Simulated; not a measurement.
With PBE in a plane-wave PAW code, HfO2 in the tetragonal phase (P4_2/nmc; Hf on 2a, O on 4d) relaxes to a = 3.605 Å, c = 5.265 Å. Its formation energy from the elements is -3.39 eV/atom, with no fitted shifts.

It is gapped at this level: 4.67 eV (indirect). The valence maximum lies at Z and the conduction minimum at Γ. Gap from PBE with spin–orbit coupling: 4.67 eV. The electron mass is 0.88, 0.88, 1.0 mₑ (principal values).

The bulk modulus is 165 GPa.

This is a known high-temperature phase of the composition, computed here at zero pressure and temperature. The PBE relaxation kept the symmetry of its start; whether a distortion lowers the energy is not shown. No spin polarisation was allowed. The references are the lowest solids computed at this level, not always the standard phases (solids in place of the gases). Scalar-relativistic: spin–orbit coupling is off unless named, which matters more the heavier the elements.

Potentials: the earlier of the program's two PAW sets.
